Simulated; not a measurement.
input.yaml:

```yaml
crystal:
  lattice:
    - [-2.5396397376, 2.6158289297, 3.6041984435]
    - [2.5396397376, -2.6158289297, 3.6041984435]
    - [2.5396397376, 2.6158289297, -3.6041984435]
  atoms:
    - { symbol: Pa, position: [0.0, 0.0, 0.0], spin: 0.82 }
    - { symbol: Mg, position: [0.5, 0.5, 0.0] }
    - { symbol: Mg, position: [0.75, 0.25, 0.5] }
    - { symbol: Mg, position: [0.25, 0.75, 0.5] }
basis:
  ecutwfc: 420
  ecutrho_ratio: 4
kpoints:
  mp_grid: { grid: [8, 8, 8] }
hamiltonian:
  xc: pbesol
scf:
  occupations: { method: gaussian, width: 0.05 }
output:
  forces: true
  stress: true
  eigenvalues: true
  populations: true
magnetization:
  spin_polarized: true
```

The cell came from substitution into a structure type; no database entry of this phase was matched, which doesn't show that none exists.

Task: What will the run give?

Result: Pressure -1.4 GPa, gap on the mesh zero (metallic), site spin moments Pa 0.79 μB, largest force component 0.093 eV/Å (PBEsol, scalar-relativistic).

What the program printed, in part:

```
band count auto-derived: 31 (N_el = 43.0; filled up to band 22; 27 by the electrons, moments and atoms)
Pseudopotentials: kind: paw
Pseudopotential: Pa, paw, valence charge 13, recommended cutoff 420 eV (normal), Pa.paw
Pseudopotential: Mg, paw, valence charge 10, recommended cutoff 420 eV (normal), Mg.paw
Crystal: 4 atoms, lattice volume = 95.775 Å³
Basis set: ecut = 420 eV, 1877 PW (Γ), exchange–correlation on 72×72×72 points (8 copies of the dense FFT grid, shifted against one another)
Bands: 31, of which v1, the nominal top of the filled ones, is band 22 counted from 1 (21 counted from 0)
Symmetry: 8 space group operations
Space group: Immm (ITA 71), of the structure as read, at distance tolerance 4.6e-5 Å
Magnetic group: BNS 71.533 (UNI 631), of the structure as read, at distance tolerance 4.6e-5 Å
k-points: 95 of 512
Initial density: superposition of atomic densities (chi_scale 0.1, normalization cell)
Starting moments: Σ|m| = 0.82 μB on 1 of 4 sites
Initial wavefunctions: pseudopotential atomic-orbital guess
Functional: x = pbesol(κ = 0.804, μ = 0.12346), c = pbesol(β = 0.046)
iter 1 solved again at ethr=9.81e-4 eV; its pass at ethr=3.10e-3 eV (dr2=4.22e-1 eV) is discarded
```

```
SCF iter   1: F=—  HF=-19201.571855 eV  |F-HF|=—  |Δ(HF+E_count)|=         —  Δρ=2.10e-2 (↑2.10e-2 ↓1.17e-2)  dr2=4.22e-1  dr2_m=1.80e-1  M=0.885 μB ∫|m|=0.885 μB  β_m=0.30  ethr=9.81e-4  ⟨swp⟩=1.0  Hψ=31119  notcnv=0
Mixer restart at iter 1: flushing history
SCF iter   2: F=—  HF=-19201.504969 eV  |F-HF|=—  |Δ(HF+E_count)|=   6.69e-2  Δρ=1.52e-2 (↑1.52e-2 ↓8.76e-3)  dr2=2.67e-1  dr2_m=8.94e-2  M=0.885 μB ∫|m|=0.885 μB  β_m=0.65  ethr=9.81e-4  ⟨swp⟩=2.0  Hψ=7549  notcnv=0
SCF iter   3: F=—  HF=-19201.388691 eV  |F-HF|=—  |Δ(HF+E_count)|=   1.16e-1  Δρ=2.94e-3 (↑2.94e-3 ↓1.96e-3)  dr2=2.17e-2  dr2_m=2.60e-3  M=0.934 μB ∫|m|=0.935 μB  β_m=0.82  ethr=6.22e-4  ⟨swp⟩=2.5  Hψ=9804  notcnv=0  defer=3
SCF iter   4: F=—  HF=-19201.394064 eV  |F-HF|=—  |Δ(HF+E_count)|=   5.37e-3  Δρ=8.13e-4 (↑8.13e-4 ↓7.35e-4)  dr2=2.99e-3  dr2_m=1.91e-5  M=0.990 μB ∫|m|=0.991 μB  β_m=0.91  ethr=5.04e-5  ⟨swp⟩=2.0  Hψ=9885  notcnv=0  defer=86
SCF iter   5: F=—  HF=-19201.396758 eV  |F-HF|=—  |Δ(HF+E_count)|=   2.69e-3  Δρ=4.23e-4 (↑4.23e-4 ↓1.98e-4)  dr2=3.87e-4  dr2_m=2.22e-5  M=1.021 μB ∫|m|=1.023 μB  β_m=0.96  ethr=6.96e-6  ⟨swp⟩=2.0  Hψ=11535  notcnv=0  defer=118
SCF iter   6: F=—  HF=-19201.397160 eV  |F-HF|=—  |Δ(HF+E_count)|=   4.02e-4  Δρ=1.03e-4 (↑1.03e-4 ↓6.93e-5)  dr2=1.37e-5  dr2_m=2.47e-6  M=1.033 μB ∫|m|=1.034 μB  β_m=0.92  ethr=9.01e-7  ⟨swp⟩=2.0  Hψ=10730  notcnv=0  defer=124
SCF iter   7: F=—  HF=-19201.397167 eV  |F-HF|=—  |Δ(HF+E_count)|=   7.26e-6  Δρ=2.97e-5 (↑2.97e-5 ↓2.28e-5)  dr2=1.12e-6  dr2_m=2.70e-7  M=1.036 μB ∫|m|=1.037 μB  β_m=0.96  ethr=3.20e-8  ⟨swp⟩=2.0  Hψ=10086  notcnv=0  defer=124
SCF iter   8: F=—  HF=-19201.397168 eV  |F-HF|=—  |Δ(HF+E_count)|=   8.45e-7  Δρ=7.93e-6 (↑7.93e-6 ↓6.12e-6)  dr2=4.18e-8  dr2_m=3.46e-8  M=1.037 μB ∫|m|=1.038 μB  β_m=0.98  ethr=2.61e-9  ⟨swp⟩=2.0  Hψ=9478  notcnv=0  defer=124
SCF iter   9: F=-19201.397168 eV  HF=-19201.397168 eV  |F-HF|=2.53e-8  |Δ(HF+E_count)|=   3.50e-8  Δρ=4.36e-6 (↑4.36e-6 ↓7.97e-7)  dr2=3.13e-8  dr2_m=3.61e-9  M=1.037 μB ∫|m|=1.038 μB  β_m=0.99  ethr=9.72e-11  ⟨swp⟩=4.1  Hψ=20690  notcnv=0
SCF iter  10: F=-19201.397168 eV  HF=-19201.397168 eV  |F-HF|=3.02e-10  |Δ(HF+E_count)|=   2.79e-9  Δρ=4.45e-7 (↑4.45e-7 ↓1.79e-7)  dr2=4.11e-10  dr2_m=3.03e-11  M=1.037 μB ∫|m|=1.038 μB  ethr=7.28e-11  ⟨swp⟩=2.0  Hψ=15980  notcnv=0
```

```
SCF 1 converged in 10 iterations: F = -19201.397168 eV  dr2 = 4.11e-10
SCF converged after 10 iterations
Magnetization: 1.0369 μB (22.0184 up, 20.9816 down)
Absolute magnetization: 1.0384 μB (∫|ρ↑−ρ↓|, with the PAW one-centre terms)
Per-site moments (μB) at R_I (Å): [(0.78801, 1.28455), (0.00112, 1.28455), (0.02825, 1.28455), (0.02825, 1.28455)]
Free energy (F): -19201.397168 eV
E sigma→0 (E₀):  -19201.393576 eV
Entropy (-TS):   -0.007184 eV (-1.796 meV/atom)
Fermi energy:    9.103964 eV
--- Forces (eV/Å), atoms counted from 1 ---
  atom   1  Pa     0.00000000     0.00000000     0.00000000
  atom   2  Mg     0.00000000     0.00000000     0.00000000
  atom   3  Mg     0.00000000     0.00000000    -0.09346422
  atom   4  Mg     0.00000000     0.00000000     0.09346422
--- Stress (GPa, compression-positive) ---
        0.117251       0.000000       0.000000
        0.000000      -3.141076       0.000000
        0.000000       0.000000      -1.059266
  P = ⅓ Tr σ = -1.3610 GPa (-13.610 kbar)
--- Band table (eV; the first three rows and the last of 190) ---
  k-point 0 ↑: bands = ["-66.0057", "-65.7688", "-65.7684", "-33.4858", "-32.9482", "-32.9466", "-32.9449", "-32.7200", "-32.7168", "-32.7166", "-32.7127", "-32.7127", "-32.7093", "-9.9406", "-9.9372", "-9.9352", "2.6745", "7.7755", "7.8368", "7.8941", "8.7952", "9.0385", "9.0468", "9.0613", "9.3886", "9.4403", "9.5091", "9.5189", "9.5190", "12.0054", "12.0718"]
  k-point 1 ↑: bands = ["-66.0057", "-65.7688", "-65.7684", "-33.4863", "-32.9481", "-32.9466", "-32.9449", "-32.7198", "-32.7169", "-32.7163", "-32.7127", "-32.7124", "-32.7093", "-9.9503", "-9.9425", "-9.9391", "2.9124", "7.4835", "7.8787", "7.8910", "8.4260", "9.0086", "9.1243", "9.1387", "9.3266", "9.4906", "9.5313", "9.5366", "9.7138", "11.9901", "12.1374"]
  k-point 2 ↑: bands = ["-66.0057", "-65.7688", "-65.7685", "-33.4873", "-32.9481", "-32.9467", "-32.9449", "-32.7192", "-32.7169", "-32.7160", "-32.7126", "-32.7116", "-32.7094", "-9.9767", "-9.9514", "-9.9484", "3.5837", "6.9570", "7.4583", "8.0388", "8.0637", "9.2366", "9.2522", "9.2893", "9.2899", "9.5120", "9.5998", "9.6065", "10.0425", "11.3340", "11.9378"]
  k-point 94 ↓: bands = ["-66.0065", "-65.7646", "-65.7645", "-33.0436", "-32.9495", "-32.9474", "-32.9463", "-32.7150", "-32.7117", "-32.7079", "-32.7074", "-32.7042", "-32.7023", "-9.6335", "-9.5946", "-9.5815", "5.2450", "6.5149", "6.5288", "8.5442", "8.6989", "9.2010", "9.6718", "9.7517", "9.8190", "9.8206", "9.8763", "10.4000", "10.5406", "10.5810", "10.7034"]
--- Löwdin populations: 4 sites ---
  site symbol       q [e]    m [muB]
     0     Pa     15.4090     1.0339
     1     Mg      8.9129    -0.0047
     2     Mg      8.9517     0.0004
     3     Mg      8.9517     0.0004
```

Absolute energies hang on the potentials; compare differences alone.

Scalar-relativistic only: spin–orbit splittings of the heavy atoms' levels are missing. Site moments are of spin, integrated over atomic spheres. No antiparallel order was tried.

Run times: of two timed runs behind this (inputs of 4 atoms), the shorter took 18 s of wall time and the longer 34 s, on 4 threads (processor not recorded). For example: PBEsol single point, 18 s. The program was a development build.
